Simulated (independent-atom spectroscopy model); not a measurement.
# X-ray reflectivity of SrTiO₃ / V / Ir / GaP / Al₂O₃

Simulated: specular X-ray reflectivity by Parratt recursion with Névot-Croce roughness and Henke factors; no beam divergence or background; θ is the grazing angle of incidence, not 2θ. Photon energy 17479.3 eV; layers from the top.

```
 layer  density (g/cm³)  thickness (nm)  roughness of its top (nm)
SrTiO₃             4.42            6.12                       0.52
     V             5.56            2.83                       0.94
    Ir            20.77             5.2                        0.6
   GaP             3.87            2.09                        0.5
 Al₂O₃             3.95       substrate                        0.7
```

(θ (°), log₁₀ R): (0.080, -0.03), (0.110, -0.04), (0.140, -0.07), (0.170, -0.14), (0.200, -0.27), (0.230, -0.38), (0.260, -0.42), (0.290, -0.56), (0.320, -0.85), (0.350, -1.26), (0.380, -1.63), (0.410, -1.91), (0.440, -2.40), (0.470, -3.69), (0.500, -2.99), (0.530, -2.63), (0.560, -2.65), (0.590, -2.79), (0.620, -2.80), (0.650, -2.77), (0.680, -2.85), (0.710, -3.13), (0.740, -3.65), (0.770, -4.35), (0.800, -4.44), (0.830, -4.58), (0.860, -5.10), (0.890, -4.53), (0.920, -4.13), (0.950, -4.06), (0.980, -4.20), (1.010, -4.47), (1.040, -4.65), (1.070, -4.67), (1.100, -4.77), (1.130, -5.10), (1.160, -5.83), (1.190, -6.17), (1.220, -5.72), (1.250, -5.72), (1.280, -5.95), (1.310, -6.00), (1.340, -5.81), (1.370, -5.76), (1.400, -5.92), (1.430, -6.25), (1.460, -6.60), (1.490, -6.64), (1.520, -6.68), (1.550, -6.97)

The reflectivity stays below one half from 0.23° on. Away from its ends the grid shows 5 minima deeper than 0.02 in log₁₀ R, and log₁₀ R is -7.0 at 1.55°.
